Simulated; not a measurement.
GeS₂:
```
GeS2
1.0
   -2.90296     2.90296     4.54609
    2.90296    -2.90296     4.54609
    2.90296     2.90296    -4.54609
Ge S
2 4
Direct
  0.00000   0.00000   0.00000
  0.75000   0.25000   0.50000
  0.65188   0.62500   0.52688
  0.37500   0.90188   0.02688
  0.09812   0.12500   0.47312
  0.87500   0.34812   0.97312
```

Relaxed with PBE. Special points in fractions of this cell's reciprocal vectors: Γ (0.000, 0.000, 0.000); X (0.000, 0.000, 0.500); P (0.250, 0.250, 0.250); N (0.000, 0.500, 0.000); M (0.500, 0.500, -0.500); S (0.352, 0.648, -0.352); S0 (-0.352, 0.352, 0.352); R (-0.204, 0.204, 0.500); G (0.500, 0.500, -0.204).

Task: List the band energies nearest the valence-band maximum at these points for DFT-PBE with PAW potentials.

Result: In eV from the valence-band maximum; about four levels below and three above (degenerate sets whole), none deeper than 8.9 eV; points with the same levels are listed once.

| k | below | above |
|---|---|---|
| Γ | -1.35 -0.34 -0.34 0.00 | 2.53 3.43 3.48 |
| X | -0.66 -0.66 -0.19 -0.19 | 2.72 2.72 4.64 4.64 |
| P | -0.47 -0.47 -0.43 -0.43 | 2.78 2.78 4.50 4.50 |
| N | -0.79 -0.77 -0.34 -0.22 | 2.98 3.03 4.58 |
| M | -1.61 -1.61 -0.22 -0.22 | 2.58 2.58 3.77 3.77 |
| S | -1.32 -0.71 -0.46 -0.04 | 2.61 2.92 3.81 |
| R | -0.81 -0.81 -0.21 -0.21 | 2.77 2.77 4.57 4.57 |

Space group I-42d. The workflow started from a Materials Project entry (that database holds measured and hypothetical structures alike); the Crystallography Open Database files this formula in space group No. 122, but the cells were not matched. Its standing as an ambient phase is unchecked. The cell was relaxed with PBE under the symmetry of its start; whether a distortion lowers the energy is not shown. Spin–orbit coupling is left out wherever it is not named.

Potentials: the later of the program's two PAW sets.
